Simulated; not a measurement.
Relaxed MgSe (rock salt):

```xyz
4
Lattice="0.0000 5.5084 5.5084 2.7542 2.7542 5.5084 2.7542 2.7542 0.0000" Properties=species:S:1:pos:R:3 pbc="T T T"
Se     0.0000     0.0000     0.0000
Se     2.7542     5.5084     2.7542
Mg     2.7542     2.7542     2.7542
Mg     2.7542     5.5084     5.5084
```

The atoms are displaced by Q × the pattern below (from a DFPT mode at X = (0.5, 0.5, 0.0), largest move 1; Q in Å), at fixed cell. It is one choice among 2 degenerate patterns. (q is in reciprocal vectors of the primitive cell; the cell shown is doubled to hold the pattern.)

```tsv
atom	x	y	z
Se1	0.000	0.372	0.000
Se2	0.000	-0.372	0.000
Mg3	0.000	1.000	0.000
Mg4	0.000	-1.000	0.000
```

The numbers are results of PBE (plane waves to 420 eV, PAW, scalar-relativistic), not measurements. k mesh 10×10×10 (Γ-centred), Fermi-Dirac smearing 0.05 eV. Energies are smeared free energies. MgSe was relaxed with its symmetry unable to fall. The zero of ΔE is the undisplaced structure.

The scan covers Q from -0.180 to 0.180 Å in 13 points.

### Question
Which space group does the distorted structure have?

### Answer
Cmcm (No. 63), lowered from Fm-3m.

### Question
What is the energy change at Q = 0.180 Å?

### Answer
169.8 meV/cell.

### Question
What harmonic wavenumber does the curvature at Q = 0 give?

### Answer
187 cm⁻¹.

(A displaced cell: forces are minus the slopes of the energy, force constants its curvatures, and phonons follow from these.)
